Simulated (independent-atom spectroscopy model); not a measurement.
## Angle-resolved photoemission from 6.8 nm WSe₂ on SrTiO₃

Simulated: angle-resolved photoelectron peak ratio of a uniform film on a substrate, with effective attenuation lengths from TPP-2M inelastic mean free paths (nominal band gaps) corrected for elastic scattering by the single-scattering albedo, Dirac-Hartree-Slater cross sections, magic-angle geometry in the dipole approximation. Angles are from the surface normal. Film WSe₂ (8.21 g/cm³) on SrTiO₃ (5.12 g/cm³), photon energy 1486.7 eV, peaks W 4d5/2 (film) and O 1s (substrate).

Attenuation lengths: 1.81 nm for the film peak in the film, 1.46 nm for the substrate peak in the film and 1.58 nm in the substrate.

The ratio is R = R∞·[1 − exp(−d/(L_f cos θ))]/exp(−d/(L_s cos θ)), with L_f and L_s the first two lengths and R∞ = 1.087 the ratio of the bulk signals, which holds the third.

| emission angle (°) | film/substrate ratio |
| --- | --- |
| 0 | 111 |
| 10 | 120 |
| 20 | 151 |
| 30 | 231 |
